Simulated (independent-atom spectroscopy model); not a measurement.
Data sheet for Yb₄Sb₃ from an independent-atom model

Density 8.732 g/cm³ (from a cell in the Crystallography Open Database); formula mass 1060 g/mol; mass fractions Yb 65.5 %, Sb 34.5 %.

**Neutron scattering length density.** Computed from tabulated neutron scattering lengths and cross sections; absorption goes as the wavelength, and magnetic scattering is left out.

Wavelength 2.36 Å.

| Quantity | Value |
| --- | --- |
| Scattering length density | 3.30 × 10⁻⁶ Å⁻² |
| Critical q | 0.0129 Å⁻¹ |
| Absorption coefficient | 1.00 cm⁻¹ |
| Incoherent coefficient | 0.0796 cm⁻¹ |
| N × coherent cross section (no crystal structure) | 0.444 cm⁻¹ |
| 1/e length, absorption and incoherent | 9.22 mm |
| X-ray scattering length density at Cu Kα (rₑNΣf₁, Henke) | 56.6 × 10⁻⁶ Å⁻² |

**Ion backscattering.** Calculated for a thin film: kinematic factor at the mean atomic weight, Rutherford cross section in the laboratory frame with L'Ecuyer screening, area = atoms × cross section. Energy loss, isotope splitting and nuclear resonances are left out, resolution is ideal, and atoms about as light as the ion give no peak.

Conditions: 3 MeV ⁷Li ions, scattering angle 165°.

```
energy (keV)  assignment  relative intensity  kinematic factor  cross section (b/sr)
        2391          Sb                39.9            0.7971                  3.43
        2558          Yb               100.0            0.8526                  6.45
```
